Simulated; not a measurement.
Question: Monolayer Ti3C2O2 (M3X2T2 MXene-type, P-3m1 in the vacuum cell, 7 atoms) is relaxed with PBE (plane waves, PAW). What in-plane lattice and thickness result?

Answer: a = 3.036 Å; 6.95 Å between the outermost nuclei.

Electronic character: metallic. Work function: 5.91 eV. Highest zone-centre frequency: 734 cm^-1. Dynamical stability at Γ: no clearly imaginary mode.

The layer was typed in or built on a layer type; whether it exists free-standing was not checked. Symmetry was held in the PBE relaxation. The run is not spin-polarised. Without spin polarisation and U, an open-shell compound can come out a false metal. As this level gives no gap, phonon frequencies hold no LO–TO term and depend on the k-mesh and smearing (Fermi–Dirac, 0.1 eV here).

Potentials: the later of the program's two PAW sets.
